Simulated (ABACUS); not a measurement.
Band structure of ZnS (F-43m, 2 atoms in the cell; from Materials Project mp-10695).

```xyz
2
Lattice="0.0000 2.6937 2.6937 2.6937 0.0000 2.6937 2.6937 2.6937 0.0000" Properties=species:S:1:pos:R:3 pbc="T T T"
Zn     0.0000     0.0000     0.0000
S      1.3468     1.3468     1.3468
```

Computed with PBE, PseudoDojo 0.5 standard norm-conserving PBE (tails mended) pseudopotentials (plane waves; ABACUS).

Settings: KPT = MP 7 7 7 0 0 0; basis_type = pw; dft_functional = PBE; ecutwfc = 84 Ry; smearing_method = fixed; potentials = PseudoDojo 0.5 standard norm-conserving PBE (tails mended); symmetry = 1; nbands = 25; ks_solver = dav; scf_nmax = 100; scf_thr = 1.0e-09 Ry; mixing_type = broyden; mixing_beta = 0.4.

The structure comes from a collection of computed structures, made at another level of theory; the collection holds predicted forms beside known ones.

**Question.** Predict the gap along the standard path and the places of the band edges.

**Answer.** The gap along the path is 2.15 eV, direct at Γ to within 0.01 eV.

Points are given in units of this cell's reciprocal vectors. Levels in eV from the top of the valence band on the path, bands 10 to 17:
```tsv
point	10	11	12	13	14	15	16	17
Γ (0 0 0)	-5.86	0.00	0.00	0.00	2.15	6.37	6.37	6.37
X (0.5 0 0.5)	-5.64	-4.59	-2.25	-2.25	3.39	4.07	11.03	12.00
W (0.5 0.25 0.75)	-5.45	-4.63	-2.79	-2.74	5.69	6.07	7.88	8.20
K (0.375 0.375 0.75)	-5.51	-4.66	-3.15	-1.83	4.12	5.98	9.38	9.76
L (0.5 0.5 0.5)	-5.66	-5.35	-0.88	-0.88	3.33	6.90	6.90	8.90
U (0.625 0.25 0.625)	-5.51	-4.66	-3.15	-1.83	4.12	5.98	9.38	9.76
```

“Tails mended”: in these copies of the files the far tail of each local potential was reset to the Coulomb form.
